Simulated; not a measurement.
# rocksalt-structured CmSb

Method: PBE, scalar-relativistic; collinear spin; PAW, 420 eV, 10×10×10 k-mesh, Gaussian smearing of 0.05 eV. The datasets are the program's generated set soft_2.

```cif
data_structure
_symmetry_space_group_name_H-M 'Fm-3m'
_symmetry_Int_Tables_number 225
_cell_length_a 6.3166
_cell_length_b 6.3166
_cell_length_c 6.3166
_cell_angle_alpha 90.000
_cell_angle_beta 90.000
_cell_angle_gamma 90.000
_cell_volume 252.03
loop_
_atom_site_label
_atom_site_type_symbol
_atom_site_symmetry_multiplicity
_atom_site_Wyckoff_symbol
_atom_site_fract_x
_atom_site_fract_y
_atom_site_fract_z
_atom_site_occupancy
Cm1 Cm 4 b 0.50000 0.00000 0.00000 1
Sb1 Sb 4 a 0.00000 0.00000 0.00000 1
```

The cell was built from a prototype; rock salt is the usual structure of such lanthanide and actinide compounds.

Magnetic state: ferromagnetic, site spin moments Cm 6.79; Sb -0.07 μB.

Q: Which orbitals carry the states at the Fermi level, and how many states are there?

A: Within 0.1 eV of it: Cm 6d 58 %, Sb 5p 30 %, Cm 5f 10 % (shares among the projected shells). The density of states at the Fermi level is about 0.28 states/eV per cell, averaged over 0.3 eV.

Density of states (tetrahedra, averaged over 0.5 eV; states/eV per cell of 2 atoms; energy in eV from the Fermi level; projections on Löwdin-orthogonalised atomic orbitals, summed over sites):

```
    E  total  Cm 5f up  Cm 5f down  Sb 5p  Cm 6d up  Cm 6d down
-4.60    0.0       0.0         0.0    0.0       0.0         0.0
-4.10    0.6       0.1         0.0    0.3       0.1         0.0
-3.60    2.3       1.2         0.0    0.6       0.1         0.1
-3.10   13.4      12.2         0.0    0.7       0.1         0.1
-2.60    1.2       0.2         0.0    0.6       0.1         0.1
-2.10    1.7       0.1         0.0    1.0       0.4         0.1
-1.60    4.1       0.1         0.1    2.3       0.7         0.8
-1.10    2.0       0.1         0.2    1.1       0.3         0.2
-0.60    0.6       0.0         0.0    0.3       0.2         0.0
-0.10    0.2       0.0         0.0    0.1       0.1         0.0
 0.40    5.5       0.0         4.7    0.1       0.2         0.4
 0.90    8.8       0.0         8.0    0.1       0.3         0.3
 1.40    1.1       0.0         0.3    0.1       0.5         0.1
 1.90    1.4       0.0         0.1    0.1       0.6         0.3
 2.40    1.9       0.0         0.1    0.1       0.9         0.4
 2.90    2.8       0.0         0.1    0.2       1.4         0.6
 3.40    2.2       0.0         0.0    0.2       0.8         0.8
 3.90    2.7       0.0         0.0    0.3       0.9         1.0
```

Formal charges Cm³⁺, Sb³⁻ leave Cm³⁺ with an open 5f⁷ shell. The run still finds no gap: within 0.1 eV of the Fermi level the projected states are 58 % Cm 6d, 30 % Sb 5p, 10 % Cm 5f.

Hund's first rule gives Cm³⁺ with 7 f electrons 7 unpaired spins, a spin moment of 7 μB; the run has 6.79 μB on Cm (atomic spheres) and 7.18 f electrons on orthogonalised orbitals. The moment is close to the ion's, so in this run the shell is localised and nearly fully polarised.

Without a U the 5f levels of Cm lie too near the Fermi level, so their share of the states there, and what hangs on it, is overstated. Spin–orbit coupling, which matters for such heavy elements, is left out. The run wasn't fully tested for a lower electronic state. Site moments are of spin, integrated over atomic spheres.

The run behind this (2 atoms in its input, 2 SCF iterations) needed 32 s of wall time on 2 threads (processor not recorded). The program was a development build.
